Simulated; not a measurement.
The cell whose phonons are given is a generated cell of SnO: the first start was made by placing the elements on the sites of a structure type, and the end was not matched to a known phase here, so it may be hypothetical. Known forms of SnO include space group No. 129.

Phonons of a relaxed structure of SnO by density-functional perturbation theory (low response-accuracy setting, no LO–TO term) at Γ and zone-boundary points with q components 0 or ½ of the primitive reciprocal vectors. All values below come from PBEsol (plane waves to 420 eV, PAW, scalar-relativistic). Γ-centred k-mesh 10×10×6, Fermi–Dirac smearing 0.05 eV. The values are rounded to 5 cm⁻¹; in metals and narrow-gap cells they move by 10 % and more with mesh and smearing.

```
SnO
1.0
    3.19989     0.00000     0.00000
    0.00000     3.19989     0.00000
    0.00000     0.00000     6.27633
Sn O
2 2
Direct
  0.00000   0.50000   0.00000
  0.50000   0.00000   0.50000
  0.00000   0.00000   0.25000
  0.00000   0.00000   0.75000
```

Space group P4₂/mmc (No. 131).

### Question
Are there soft modes? Where, and how strong?

### Answer
It is dynamically unstable: imaginary modes at Γ (45i cm⁻¹), X (½, 0, 0) (50i cm⁻¹), Z (0, 0, ½) (30i cm⁻¹).

### Question
Give the phonon wavenumbers.

### Answer
| q | wavenumbers (cm⁻¹; i marks imaginary) |
|---|---|
| Γ | 45i (×2), 0 (×3), 190 (×2), 210, 255, 315 (×2), 390 |
| X (½, 0, 0) | 50i, 85 (×2), 110, 145, 160, 215, 260, 270, 305, 340, 370 |
| M (½, ½, 0) | 70, 100 (×2), 125, 170, 230 (×2), 250 (×2), 315 (×2), 390 |
| Z (0, 0, ½) | 30i (×2), 60 (×2), 140 (×2), 260 (×2), 265 (×2), 370 (×2) |

### Question
The atoms are displaced along the most unstable mode at X (½, 0, 0) (largest move 0.15 Å) and cell and atoms are relaxed. What results?

### Answer
The pattern moves Sn by 1.00, O by 0.00 (largest amplitude of each element, relative to the largest of all) and lowers the symmetry to Pmma (No. 51) in a cell of 8 atoms. On relaxation it does not go back: it reaches Pmma (No. 51), 0.06 eV/atom below the parent; volume -3.3 %.

```cif
data_O4Sn4
_chemical_formula_sum 'Sn4 O4'
_space_group_name_H-M_alt 'Pmma'
_space_group_IT_number 51
_space_group_name_Hall '-P 2a 2a'
_cell_length_a 6.00919
_cell_length_b 5.89111
_cell_length_c 3.50997
_cell_angle_alpha 90.000
_cell_angle_beta 90.000
_cell_angle_gamma 90.000
loop_
_atom_site_label
_atom_site_type_symbol
_atom_site_symmetry_multiplicity
_atom_site_Wyckoff_symbol
_atom_site_fract_x
_atom_site_fract_y
_atom_site_fract_z
_atom_site_occupancy
Sn1 Sn 2 c 0.00000 0.00000 0.50000 1
Sn2 Sn 2 f 0.25000 0.50000 0.21747 1
O1 O 4 g 0.00000 0.25252 0.00000 1
```

### Question
The atoms are displaced along the most unstable mode at Γ (one member of a degenerate set) (largest move 0.15 Å) and cell and atoms are relaxed. What results?

### Answer
The pattern moves Sn by 0.98, O by 1.00 (largest amplitude of each element, relative to the largest of all) and lowers the symmetry to Pmm2 (No. 25) in a cell of 4 atoms. On relaxation it does not go back: it reaches Pmm2 (No. 25), 0.02 eV/atom below the parent; volume 0.0 %.

Space group Pmm2 (No. 25); a = 3.109 Å, b = 5.931 Å, c = 3.485 Å, α = β = γ = 90.00°

| atom | site | symmetry | x | y | z |
|---|---|---|---|---|---|
| Sn | 1a | mm2 | 0.0000 | 0.0000 | 0.5356 |
| Sn | 1d | mm2 | 0.5000 | 0.5000 | 0.8875 |
| O | 2g | m.. | 0.0000 | 0.2549 | 0.0790 |

No spin polarisation in the result.
